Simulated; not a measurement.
Input:

Input:
```yaml
crystal:
  lattice:
    - [-2.1462038086, 3.4299592868, 3.5950962017]
    - [2.1462038086, -3.4299592868, 3.5950962017]
    - [2.1462038086, 3.4299592868, -3.5950962017]
  atoms:
    - { symbol: Y, position: [0.7937824684, 0.5437824684, 0.25] }
    - { symbol: Y, position: [0.2062175316, 0.4562175316, 0.75] }
    - { symbol: Cu, position: [0.6113670521, 0.1653803993, 0.4459866528] }
    - { symbol: Cu, position: [0.3886329479, 0.8346196007, 0.5540133472] }
    - { symbol: Cu, position: [0.2193937465, 0.1653803993, 0.0540133472] }
    - { symbol: Cu, position: [0.7806062535, 0.8346196007, 0.9459866528] }
kpoints:
  mp_grid: { grid: [11, 11, 11] }
hamiltonian:
  xc: r2scan
  pseudopotentials: { kind: paw }
scf:
  occupations: { method: gaussian, width: 0.1 }
relax:
  f_tol: 0.01
  max_steps: 60
  cell: { stress_tol: 0.015 }
output: { eigenvalues: true }
```

Output (shortened):

```
Pseudopotential: Y, paw, valence charge 11
Pseudopotential: Cu, paw, valence charge 19
Functional definition: r2SCAN
Crystal: 6 atoms, lattice volume = 105.860 Å³
Basis set: ecut = 500 eV, 2683 PW (Γ), exchange–correlation on 160×160×160 points (64 copies of the dense FFT grid, shifted against one another)
Bands: 59, of which v1, the nominal top of the filled ones, is band 49 counted from 1 (48 counted from 0)
Symmetry: 8 space group operations
Space group: Imma (ITA 74), of the structure as read, at distance tolerance 4.7e-5 Å
k-points: 216 of 1331
SCF 1 converged in 9 iterations: F = -34245.925930 eV  dr2 = 6.32e-8
relax step   1: F+E_penalty+E_count = -34245.92593039 eV  Δ(F+E_penalty+E_count) = +0.000e0 eV  max|allowed force component| = 8.039e-3 eV/Å  Δτ_max = 0.0000 Å  P = -0.020 GPa  Ω = 105.860 Å³  (9 SCF iters, dr2 threshold 1.00e-7 eV, accepted)
Crystal: 6 atoms, lattice volume = 105.843 Å³
SCF 2 converged in 6 iterations: F = -34245.926271 eV  dr2 = 6.58e-8
relax step   2: F+E_penalty+E_count = -34245.92627138 eV  Δ(F+E_penalty+E_count) = -3.410e-4 eV  max|allowed force component| = 1.790e-3 eV/Å  Δτ_max = 0.0017 Å  P = -0.006 GPa  Ω = 105.843 Å³  energy of the carried Pulay correction = +6.447e-6 eV  (6 SCF …
Crystal: 6 atoms, lattice volume = 105.849 Å³
Basis set: ecut = 500 eV, 2687 PW (Γ), exchange–correlation on 160×160×160 points (64 copies of the dense FFT grid, shifted against one another)
SCF 3 converged in 8 iterations: F = -34245.926687 eV  dr2 = 1.60e-8
relax step   3: F+E_penalty+E_count = -34245.92668696 eV  Δ(F+E_penalty+E_count) = -4.156e-4 eV  max|allowed force component| = 8.184e-3 eV/Å  Δτ_max = 0.0034 Å  P = -0.001 GPa  Ω = 105.849 Å³  energy of the carried Pulay correction = +1.636e-6 eV  (8 SCF …
Crystal: 6 atoms, lattice volume = 105.851 Å³
SCF 4 converged in 9 iterations: F = -34245.926281 eV  dr2 = 1.55e-9
relax step   4: F+E_penalty+E_count = -34245.92628052 eV  Δ(F+E_penalty+E_count) = +4.064e-4 eV  max|allowed force component| = 5.249e-2 eV/Å  Δτ_max = 0.0107 Å  P = +0.068 GPa  Ω = 105.851 Å³  energy of the carried Pulay correction = -1.112e-6 eV  (9 SCF …
Crystal: 6 atoms, lattice volume = 105.930 Å³
SCF 5 converged in 12 iterations: F = -34245.926720 eV  dr2 = 3.17e-12
relax step   5: F+E_penalty+E_count = -34245.92672027 eV  Δ(F+E_penalty+E_count) = -3.331e-5 eV  max|allowed force component| = 3.214e-3 eV/Å  Δτ_max = 0.0032 Å  P = -0.030 GPa  Ω = 105.930 Å³  energy of the carried Pulay correction = -3.476e-5 eV  (12 SCF iters, accepted)
Crystal: 6 atoms, lattice volume = 105.867 Å³
SCF 6 converged in 8 iterations: F = -34245.926765 eV  dr2 = 1.79e-9
relax step   6: F+E_penalty+E_count = -34245.92676541 eV  Δ(F+E_penalty+E_count) = -4.514e-5 eV  max|allowed force component| = 5.053e-4 eV/Å  Δτ_max = 0.0007 Å  P = +0.026 GPa  Ω = 105.867 Å³  energy of the carried Pulay correction = -7.372e-6 eV  (8 SCF …
Crystal: 6 atoms, lattice volume = 105.895 Å³
SCF 7 converged in 7 iterations: F = -34245.926756 eV  dr2 = 3.67e-10
relax step   7: F+E_penalty+E_count = -34245.92675595 eV  Δ(F+E_penalty+E_count) = +9.455e-6 eV  max|allowed force component| = 8.457e-5 eV/Å  Δτ_max = 0.0001 Å  P = -0.001 GPa  Ω = 105.895 Å³  energy of the carried Pulay correction = -1.940e-5 eV  (7 SCF …
Crystal: 6 atoms, lattice volume = 105.895 Å³
SCF 8 converged in 8 iterations: F = -34245.926795 eV  dr2 = 8.83e-13
relax step   8: F+E_penalty+E_count = -34245.92679534 eV  Δ(F+E_penalty+E_count) = -3.938e-5 eV  max|allowed force component| = 7.687e-5 eV/Å  Δτ_max = 0.0000 Å  P =  0.000 GPa  Ω = 105.895 Å³  stress off target by 4.77e-3 GPa  SCF on the basis re-selected at …
SCF converged after 8 iterations
Free energy (F): -34245.926795 eV
Harris-Foulkes:  -34245.926795 eV  (|F-HF|=0.00e0)
Internal energy: -34245.908493 eV  (E = F + TS)
E sigma→0 (E₀):  -34245.917644 eV
Entropy (-TS):   -0.018302 eV (-3.050 meV/atom)
Fermi energy:    13.462570 eV
--- Per-component energies (eV) ---
  E_band       = -1974.665936
  E_kinetic    = 1810.143661
  E_local      = -21398.257280  (includes V_loc(G=0)·N_el)
  E_nonlocal   = 1665.568553
  E_hartree    = 9438.095658
  E_xc         = -672.505493
  E_vxc        = -946.440948  (∫ρ·V_xc dr)
  E_paw        = -12384.651994  (= ΣΔE_a)
  E_vpaw       = -2043.446374  (= ΣTr[D̂ρ^β])
  E_aug_tail   = 0.000601  (compensation charges beyond the density's cutoff)
  E_vtau       = 61.574510  (kinetic-family band-sum trace: ∫τ·v_τ [+ j·A + Jᵃ·Aᵃ] dr)
  E_ewald      = -12702.789860
  E_core_change = -1.512339  (= ΣΔE_core)
  E_smearing   = -0.018302  (= −TS)
  E_closure    =  0.000000  (closes the sum)
  Σ components = -34245.926795   (vs F -34245.926795, Δ=0.00e0)
--- Forces (eV/Å), atoms counted from 1 ---
  atom   1  Y      0.00000000     0.00000000     0.00001008
  atom   2  Y      0.00000000     0.00000000    -0.00001008
  atom   3  Cu     0.00000000    -0.00005709     0.00007687
  atom   4  Cu     0.00000000     0.00005709    -0.00007687
  atom   5  Cu     0.00000000     0.00005709     0.00007687
  atom   6  Cu     0.00000000    -0.00005709    -0.00007687
  max |Σ_I F_I| component: 0.00e0 eV/Å
--- Stress (GPa, compression-positive) ---
       -0.004771       0.000000       0.000000
        0.000000       0.000538       0.000000
        0.000000       0.000000       0.003013
  P = ⅓ Tr σ = -0.0004 GPa (-0.004 kbar)
--- Band table (eV; the first three rows and the last of 216) ---
  k-point 0: bands = ["-103.2808", "-103.2766", "-103.2718", "-103.2696", "-59.1246", "-59.1226", "-59.1196", "-59.1054", "-59.1044", "-59.1004", "-59.0825", "-59.0616", "-59.0610", "-59.0565", "-59.0467", "-59.0391", "-30.7204", "-30.6706", "-10.2590", …
  k-point 1: bands = ["-103.2806", "-103.2765", "-103.2720", "-103.2698", "-59.1246", "-59.1221", "-59.1197", "-59.1057", "-59.1042", "-59.0995", "-59.0827", "-59.0618", "-59.0613", "-59.0591", "-59.0449", "-59.0389", "-30.7192", "-30.6714", "-10.2518", …
  k-point 2: bands = ["-103.2801", "-103.2760", "-103.2726", "-103.2702", "-59.1244", "-59.1207", "-59.1199", "-59.1064", "-59.1031", "-59.0971", "-59.0831", "-59.0644", "-59.0625", "-59.0621", "-59.0421", "-59.0385", "-30.7156", "-30.6738", "-10.2314", …
  k-point 215: bands = ["-103.2796", "-103.2774", "-103.2730", "-103.2688", "-59.1260", "-59.1206", "-59.1151", "-59.1149", "-59.1058", "-59.0937", "-59.0718", "-59.0710", "-59.0615", "-59.0600", "-59.0500", "-59.0339", "-30.7026", "-30.6870", "-10.3027", …
--- Relaxed structure (7 steps of the walk, 6 accepted, 1 SCFs on fresh bases) ---
  F+E_penalty+E_count = -34245.92679534 eV   max|allowed force component| = 7.687e-5 eV/Å   (the final SCF, on the basis selected at the relaxed cell)
  cell:  # Å, volume = 105.8949 Å³
    - [-2.1292262577133143, 3.433179959786896, 3.6215674766756423]
    - [2.1292262577133143, -3.433179959786896, 3.6215674766756423]
    - [2.1292262577133143, 3.433179959786896, -3.6215674766756423]
  atoms:
    - { symbol: Y, position: [0.7932694816031332, 0.543269481603133, 0.25000000000000006] }
    - { symbol: Y, position: [0.2067305183968671, 0.45673051839686707, 0.75] }
    - { symbol: Cu, position: [0.6119796608898351, 0.16501752296511643, 0.4469621379247187] }
    - { symbol: Cu, position: [0.38802033911016476, 0.8349824770348835, 0.5530378620752813] }
    - { symbol: Cu, position: [0.21805538504039765, 0.1650175229651164, 0.05303786207528128] }
    - { symbol: Cu, position: [0.7819446149596021, 0.8349824770348834, 0.9469621379247188] }
```

Cost: roughly 25 core-minutes on shared cores.

The workflow started from a Materials Project entry (that database holds measured and hypothetical structures alike); the Crystallography Open Database files this formula in space group No. 74, but the cells were not matched. Whether it is the stable phase at ambient conditions was not checked. Symmetry was held in the r²SCAN relaxation; its stability against distortions is not shown here. The run is not spin-polarised. Spin–orbit coupling is left out wherever it is not named.

Potentials: the later of the program's two PAW sets.

The program is a plane-wave DFT code.
